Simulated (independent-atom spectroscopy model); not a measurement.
## Angle-resolved photoemission from 0.6 nm Ni on SiC

Model calculation of the angle-resolved photoelectron peak ratio of a uniform film on a substrate, with effective attenuation lengths from TPP-2M inelastic mean free paths (nominal band gaps) corrected for elastic scattering by the single-scattering albedo, Dirac-Hartree-Slater cross sections, magic-angle geometry in the dipole approximation. Angles are from the surface normal. Film Ni (8.82 g/cm³) on SiC (3.21 g/cm³), photon energy 1486.7 eV, peaks Ni 2p3/2 (film) and C 1s (substrate).

Attenuation lengths: 0.819 nm for the film peak in the film, 1.41 nm for the substrate peak in the film and 2.32 nm in the substrate.

The ratio is R = R∞·[1 − exp(−d/(L_f cos θ))]/exp(−d/(L_s cos θ)), with L_f and L_s the first two lengths and R∞ = 9.474 the ratio of the bulk signals, which holds the third.

```
emission angle (°)  film/substrate ratio
                 0                  7.53
                10                  7.66
                20                  8.06
                30                  8.84
                40                  10.2
                45                  11.2
                50                  12.5
                55                  14.3
```
